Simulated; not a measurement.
A run. Input:

Input:
```yaml
crystal:
  lattice:
    - [2.9800001285, 0.0, 0.0]
    - [-1.4900000642, 2.5807558145, 0.0]
    - [0.0, 0.0, 5.62028]
  atoms:
    - { symbol: Cd, position: [0.3333333333, 0.6666666667, 0.75] }
    - { symbol: Cd, position: [0.6666666667, 0.3333333333, 0.25] }
kpoints:
  mp_grid: { grid: [13, 13, 6] }
basis: { xc_grid: 2 }
hamiltonian:
  xc: pbe
  dispersion: d3bj
  pseudopotentials: { paw: { folder: ./paw }, kind: paw }
scf:
  occupations: { method: gaussian, width: 0.1 }
relax:
  f_tol: 0.02
  max_steps: 150
  cell: {}
output: { eigenvalues: true }
```

Output (shortened):

```
Pseudopotential: Cd, paw, valence charge 20
Functional definition: PBE
Crystal: 2 atoms, lattice volume = 43.224 Å³
Basis set: ecut = 420 eV, 835 PW (Γ), exchange–correlation on 40×40×80 points (8 copies of the dense FFT grid, shifted against one another)
Bands: 24, of which v1, the nominal top of the filled ones, is band 20 counted from 1 (19 counted from 0)
Symmetry: 24 space group operations
Space group: P63/mmc (ITA 194), of the structure as read, at distance tolerance 3.5e-5 Å
k-points: 84 of 1014
SCF iter   1: F=—  HF=-16510.040707 eV  |F-HF|=—  |Δ(HF+E_count)|=         —  Δρ=2.93e-2  dr2=4.47e-1  ethr=3.10e-3  ⟨swp⟩=4.8  Hψ=7408  notcnv=0
preconditioner: auto → Kerker (q_TF=auto, 2.693 Å⁻¹)
SCF iter   2: F=—  HF=-16509.955107 eV  |F-HF|=—  |Δ(HF+E_count)|=   8.56e-2  Δρ=1.57e-2  dr2=1.29e-1  ethr=1.12e-3  ⟨swp⟩=2.0  Hψ=3024  notcnv=0  defer=5
SCF iter   3: F=—  HF=-16509.928248 eV  |F-HF|=—  |Δ(HF+E_count)|=   2.69e-2  Δρ=4.77e-3  dr2=1.17e-2  ethr=3.22e-4  ⟨swp⟩=2.2  Hψ=2845  notcnv=0  defer=5
SCF iter   4: F=—  HF=-16509.928143 eV  |F-HF|=—  |Δ(HF+E_count)|=   1.05e-4  Δρ=1.65e-3  dr2=6.61e-4  ethr=2.91e-5  ⟨swp⟩=2.0  Hψ=3322  notcnv=0  defer=5
SCF iter   5: F=—  HF=-16509.928454 eV  |F-HF|=—  |Δ(HF+E_count)|=   3.11e-4  Δρ=2.48e-4  dr2=2.36e-5  ethr=1.65e-6  ⟨swp⟩=2.9  Hψ=3705  notcnv=0  defer=5
SCF iter   6: F=—  HF=-16509.928506 eV  |F-HF|=—  |Δ(HF+E_count)|=   5.18e-5  Δρ=6.28e-5  dr2=1.83e-6  ethr=5.90e-8  ⟨swp⟩=2.4  Hψ=3014  notcnv=0  defer=5
SCF iter   7: F=-16509.928506 eV  HF=-16509.928506 eV  |F-HF|=5.77e-9  |Δ(HF+E_count)|=   7.21e-7  Δρ=1.25e-5  dr2=6.76e-8  ethr=2.50e-10  ⟨swp⟩=3.1  Hψ=7464  notcnv=0
SCF 1 converged in 7 iterations: F = -16509.928506 eV  dr2 = 6.76e-8
relax step   1: F+E_penalty+E_count = -16509.92850646 eV  Δ(F+E_penalty+E_count) = +0.000e0 eV  max|allowed force component| = 7.401e-17 eV/Å  Δτ_max = 0.0000 Å  P = -0.611 GPa  Ω = 43.224 Å³  (7 SCF iters, dr2 threshold 1.00e-7 eV, accepted)
Crystal: 2 atoms, lattice volume = 42.501 Å³
Basis set: ecut = 420 eV, 823 PW (Γ), exchange–correlation on 40×40×80 points (8 copies of the dense FFT grid, shifted against one another)
iter 1 solved again at ethr=7.76e-7 eV; its pass at ethr=3.10e-3 eV (dr2=3.11e-4 eV) is discarded
SCF iter   1: F=—  HF=-16509.932421 eV  |F-HF|=—  |Δ(HF+E_count)|=         —  Δρ=7.56e-4  dr2=2.79e-4  ethr=7.76e-7  ⟨swp⟩=2.0  Hψ=10685  notcnv=0
preconditioner: auto → Kerker (q_TF=auto, 2.701 Å⁻¹)
SCF iter   2: F=—  HF=-16509.932355 eV  |F-HF|=—  |Δ(HF+E_count)|=   6.58e-5  Δρ=3.49e-4  dr2=7.09e-5  ethr=6.98e-7  ⟨swp⟩=2.5  Hψ=2837  notcnv=0
SCF iter   3: F=—  HF=-16509.932385 eV  |F-HF|=—  |Δ(HF+E_count)|=   2.99e-5  Δρ=1.34e-4  dr2=1.03e-5  ethr=1.77e-7  ⟨swp⟩=2.1  Hψ=2939  notcnv=0
SCF iter   4: F=—  HF=-16509.932384 eV  |F-HF|=—  |Δ(HF+E_count)|=   6.70e-7  Δρ=4.37e-5  dr2=6.65e-7  ethr=2.58e-8  ⟨swp⟩=2.0  Hψ=2815  notcnv=0
SCF iter   5: F=-16509.932384 eV  HF=-16509.932384 eV  |F-HF|=7.57e-10  |Δ(HF+E_count)|=   2.97e-8  Δρ=7.08e-6  dr2=2.27e-8  ethr=5.00e-10  ⟨swp⟩=5.0  Hψ=7859  notcnv=0
SCF 2 converged in 5 iterations: F = -16509.932384 eV  dr2 = 2.27e-8
relax step   2: F+E_penalty+E_count = -16509.93238406 eV  Δ(F+E_penalty+E_count) = -3.878e-3 eV  max|allowed force component| = 6.476e-17 eV/Å  Δτ_max = 0.0000 Å  P = +0.122 GPa  Ω = 42.501 Å³  energy of the carried Pulay correction = +1.762e-4 eV  (5 SCF …
Crystal: 2 atoms, lattice volume = 42.457 Å³
iter 1 solved again at ethr=2.32e-7 eV; its pass at ethr=3.10e-3 eV (dr2=9.30e-5 eV) is discarded
SCF iter   1: F=—  HF=-16509.932600 eV  |F-HF|=—  |Δ(HF+E_count)|=         —  Δρ=3.77e-4  dr2=7.72e-5  ethr=2.32e-7  ⟨swp⟩=2.1  Hψ=11127  notcnv=0
preconditioner: auto → Kerker (q_TF=auto, 2.701 Å⁻¹)
SCF iter   2: F=—  HF=-16509.932621 eV  |F-HF|=—  |Δ(HF+E_count)|=   2.16e-5  Δρ=2.63e-4  dr2=4.02e-5  ethr=1.93e-7  ⟨swp⟩=1.0  Hψ=2016  notcnv=0
SCF iter   3: F=—  HF=-16509.932616 eV  |F-HF|=—  |Δ(HF+E_count)|=   5.72e-6  Δρ=6.01e-5  dr2=2.19e-6  ethr=1.00e-7  ⟨swp⟩=1.5  Hψ=2064  notcnv=0
SCF iter   4: F=-16509.932615 eV  HF=-16509.932615 eV  |F-HF|=5.47e-8  |Δ(HF+E_count)|=   3.54e-7  Δρ=1.61e-5  dr2=1.03e-7  ethr=5.00e-10  ⟨swp⟩=2.4  Hψ=7226  notcnv=0
SCF 3 converged in 4 iterations: F = -16509.932615 eV  dr2 = 1.03e-7
relax step   3: F+E_penalty+E_count = -16509.93261521 eV  Δ(F+E_penalty+E_count) = -2.311e-4 eV  max|allowed force component| = 7.401e-17 eV/Å  Δτ_max = 0.0000 Å  P = +0.010 GPa  Ω = 42.457 Å³  energy of the carried Pulay correction = +1.873e-4 eV  (4 SCF …
Crystal: 2 atoms, lattice volume = 42.523 Å³
iter 1 solved again at ethr=7.35e-8 eV; its pass at ethr=3.10e-3 eV (dr2=2.94e-5 eV) is discarded
SCF iter   1: F=—  HF=-16509.932862 eV  |F-HF|=—  |Δ(HF+E_count)|=         —  Δρ=1.58e-4  dr2=1.43e-5  ethr=7.35e-8  ⟨swp⟩=2.6  Hψ=9682  notcnv=0
preconditioner: auto → Kerker (q_TF=auto, 2.701 Å⁻¹)
SCF iter   2: F=—  HF=-16509.932892 eV  |F-HF|=—  |Δ(HF+E_count)|=   2.98e-5  Δρ=1.14e-4  dr2=7.74e-6  ethr=3.57e-8  ⟨swp⟩=1.0  Hψ=2016  notcnv=0
SCF iter   3: F=—  HF=-16509.932890 eV  |F-HF|=—  |Δ(HF+E_count)|=   1.12e-6  Δρ=2.90e-5  dr2=5.60e-7  ethr=1.94e-8  ⟨swp⟩=1.4  Hψ=2060  notcnv=0
SCF iter   4: F=-16509.932890 eV  HF=-16509.932890 eV  |F-HF|=9.97e-10  |Δ(HF+E_count)|=   1.33e-7  Δρ=7.01e-6  dr2=9.19e-9  ethr=5.00e-10  ⟨swp⟩=4.9  Hψ=7464  notcnv=0
SCF 4 converged in 4 iterations: F = -16509.932890 eV  dr2 = 9.19e-9
relax step   4: F+E_penalty+E_count = -16509.93289028 eV  Δ(F+E_penalty+E_count) = -2.751e-4 eV  max|allowed force component| = 2.220e-16 eV/Å  Δτ_max = 0.0000 Å  P = -0.012 GPa  Ω = 42.523 Å³  energy of the carried Pulay correction = +1.707e-4 eV  (4 SCF …
Crystal: 2 atoms, lattice volume = 42.523 Å³
iter 1 solved again at ethr=2.47e-9 eV; its pass at ethr=3.10e-3 eV (dr2=9.89e-7 eV) is discarded
SCF iter   1: F=—  HF=-16509.932691 eV  |F-HF|=—  |Δ(HF+E_count)|=         —  Δρ=3.69e-5  dr2=9.91e-8  ethr=2.47e-9  ⟨swp⟩=3.8  Hψ=13209  notcnv=0
preconditioner: auto → Kerker (q_TF=auto, 2.701 Å⁻¹)
SCF iter   2: F=—  HF=-16509.932722 eV  |F-HF|=—  |Δ(HF+E_count)|=   3.10e-5  Δρ=1.93e-5  dr2=3.10e-8  ethr=2.48e-10  ⟨swp⟩=2.1  Hψ=3310  notcnv=0
SCF iter   3: F=—  HF=-16509.932722 eV  |F-HF|=—  |Δ(HF+E_count)|=   5.49e-8  Δρ=4.98e-6  dr2=2.58e-9  ethr=7.75e-11  ⟨swp⟩=2.1  Hψ=2925  notcnv=0
SCF iter   4: F=—  HF=-16509.932722 eV  |F-HF|=—  |Δ(HF+E_count)|=   3.66e-9  Δρ=5.18e-7  dr2=1.06e-10  ethr=6.46e-12  ⟨swp⟩=2.0  Hψ=2990  notcnv=0
SCF iter   5: F=-16509.932722 eV  HF=-16509.932722 eV  |F-HF|=3.64e-12  |Δ(HF+E_count)|=  5.09e-11  Δρ=1.20e-7  dr2=9.32e-12  ethr=1.00e-12  ⟨swp⟩=5.1  Hψ=8510  notcnv=0
SCF 5 converged in 5 iterations: F = -16509.932722 eV  dr2 = 9.32e-12
relax step   5: F+E_penalty+E_count = -16509.93272214 eV  Δ(F+E_penalty+E_count) = +1.681e-4 eV  max|allowed force component| = 2.128e-16 eV/Å  Δτ_max = 0.0000 Å  P = -0.013 GPa  Ω = 42.523 Å³  stress off target by 2.38e-2 GPa  SCF on the basis re-selected at …
basis re-selected at this cell: Δ(F+E_penalty+E_count) = +1.681e-4 eV, ΔP = -0.001 GPa vs the last step
the relaxation is at rest under the 24 symmetry operations that the run kept from its start: a minimum is not shown …
SCF converged after 5 iterations
Stability not checked: this state was not tested for a lower state beside it, because too few of the mixer's solves of this state at the end of the SCF gave a …
Free energy (F): -16509.932722 eV
Harris-Foulkes:  -16509.932722 eV  (|F-HF|=3.64e-12)
Internal energy: -16509.930739 eV  (E = F + TS)
E sigma→0 (E₀):  -16509.931730 eV
Entropy (-TS):   -0.001984 eV (-0.992 meV/atom)
Fermi energy:    15.018951 eV
--- Per-component energies (eV) ---
  E_band       = -778.751311
  E_kinetic    = 881.796924
  E_local      = -5859.417060  (includes V_loc(G=0)·N_el)
  E_nonlocal   = 236.464732
  E_hartree    = 2732.951761
  E_xc         = -314.970131
  E_vxc        = -394.704689  (∫ρ·V_xc dr)
  E_paw        = -8194.942984  (= ΣΔE_a)
  E_vpaw       = -1108.795432  (= ΣTr[D̂ρ^β])
  E_aug_tail   = 0.000760  (compensation charges beyond the density's cutoff)
  E_ewald      = -5990.913689
  E_disp       = -0.901051  (pairwise vdW)
  E_smearing   = -0.001984  (= −TS)
  E_closure    = 0.000000  (closes the sum)
  Σ components = -16509.932722   (vs F -16509.932722, Δ=0.00e0)
  [band-id]    e_kinetic+e_local+e_nonlocal+2·e_hartree+e_vxc+e_vpaw+e_augmentation_tail = -778.751243   (vs E_band -778.751311, Δ=6.77e-5)
--- Forces (eV/Å), atoms counted from 1 ---
  atom   1  Cd     0.00000000     0.00000000     0.00000000
  atom   2  Cd     0.00000000     0.00000000     0.00000000
  max |Σ_I F_I| component: 3.70e-17 eV/Å
--- Stress (GPa, compression-positive) ---
       -0.023797       0.000000       0.000000
        0.000000      -0.023797       0.000000
        0.000000       0.000000       0.007422
  P = ⅓ Tr σ = -0.0134 GPa (-0.134 kbar)
--- Band table (eV; the first three rows and the last of 84) ---
  k-point 0: bands = ["-88.1514", "-88.1500", "-49.2077", "-49.1846", "-49.1690", "-49.1690", "-49.1663", "-49.1663", "5.0728", "5.3835", "5.7125", "5.7125", "5.7717", "5.7717", "6.0034", "6.2071", "6.2071", "6.4983", "6.4983", "11.9585", "12.2223", …
  k-point 1: bands = ["-88.1514", "-88.1501", "-49.2062", "-49.1861", "-49.1688", "-49.1688", "-49.1665", "-49.1665", "5.0932", "5.3623", "5.7097", "5.7097", "5.7626", "5.7626", "6.1782", "6.2335", "6.2335", "6.4841", "6.4841", "10.2710", "14.1895", …
  k-point 2: bands = ["-88.1511", "-88.1504", "-49.2019", "-49.1903", "-49.1683", "-49.1683", "-49.1670", "-49.1670", "5.1492", "5.3046", "5.7088", "5.7088", "5.7411", "5.7411", "6.2989", "6.2989", "6.4419", "6.4419", "6.7005", "8.7593", "16.5345", "21.7950", …
  k-point 83: bands = ["-88.1464", "-88.1464", "-49.2078", "-49.2078", "-49.2004", "-49.2004", "-49.1881", "-49.1881", "5.4828", "5.4828", "5.6934", "5.6934", "5.8802", "5.8802", "6.0864", "6.0864", "6.5036", "6.5036", "15.0654", "15.0654", "16.9048", …
--- Relaxed structure (4 steps of the walk, 4 accepted, 1 SCFs on fresh bases) ---
  F+E_penalty+E_count = -16509.93272214 eV   max|allowed force component| = 2.128e-16 eV/Å   (the final SCF, on the basis selected at the relaxed cell)
  cell:  # Å, volume = 42.5233 Å³
    - [2.986257279101489, -2.8928282979803795e-11, 0.0]
    - [-1.4931286395256922, 2.58617466595255, 8.700779346422857e-19]
    - [0.0, 1.8948253790422106e-18, 5.506076595955086]
  atoms:
    - { symbol: Cd, position: [0.3333333333333333, 0.6666666666666665, 0.7499999999999997] }
    - { symbol: Cd, position: [0.6666666666666665, 0.33333333333333326, 0.24999999999999994] }
```

Cost: very roughly 17 core-seconds on shared cores.

Space group P6_3/mmc (hcp (Mg type)). The PBE+D3(BJ) relaxation kept the symmetry of its start. The pairwise dispersion correction was not fitted to metals. Spin–orbit coupling is left out wherever it is not named.

Potentials: the earlier of the program's two PAW sets.

The program is a plane-wave DFT code.
